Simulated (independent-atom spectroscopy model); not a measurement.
Simulated: specular X-ray reflectivity by Parratt recursion with Névot-Croce roughness and Henke factors; no beam divergence or background; θ is the grazing angle of incidence, not 2θ. Photon energy 17479.3 eV (λ = 0.7093 Å).

Task: A film of SnO₂ lies on Si (density 2.33 g/cm³, roughness 0.45 nm). What thickness, density and surface roughness give this curve?

```tsv
θ (°)	log₁₀ R
0.08	-0.01
0.11	-0.02
0.14	-0.05
0.17	-0.25
0.2	-2.05
0.23	-1.21
0.26	-1.69
0.29	-2.90
0.32	-2.04
0.35	-2.25
0.38	-3.48
0.41	-2.90
0.44	-2.69
0.47	-3.20
0.5	-4.41
0.53	-3.30
0.56	-3.32
0.59	-4.11
0.62	-4.42
0.65	-3.75
0.68	-3.93
0.71	-5.11
0.74	-4.64
0.77	-4.23
0.8	-4.53
0.83	-6.28
0.86	-4.95
0.89	-4.71
0.92	-5.13
0.95	-6.52
0.98	-5.31
1.01	-5.21
1.04	-5.72
1.07	-6.46
1.1	-5.71
1.13	-5.71
1.16	-6.27
1.19	-6.61
1.22	-6.14
1.25	-6.22
1.28	-6.76
1.31	-6.87
1.34	-6.59
1.37	-6.73
1.4	-7.20
1.43	-7.20
1.46	-7.05
1.49	-7.24
1.52	-7.60
1.55	-7.59
```

Result: The curve was made with thickness 17.4 nm, density 6.9 g/cm³ and roughness 0.63 nm. In a fit the fringe spacing fixes the thickness, the fringe contrast, and the critical angle where the film's is the higher one, the density, and the decay at high angle the roughness. Three successive clear minima on this grid, from 1.19° to 1.43°, give λ/(2Δsin θ) ≈ 17 nm without a refraction correction.
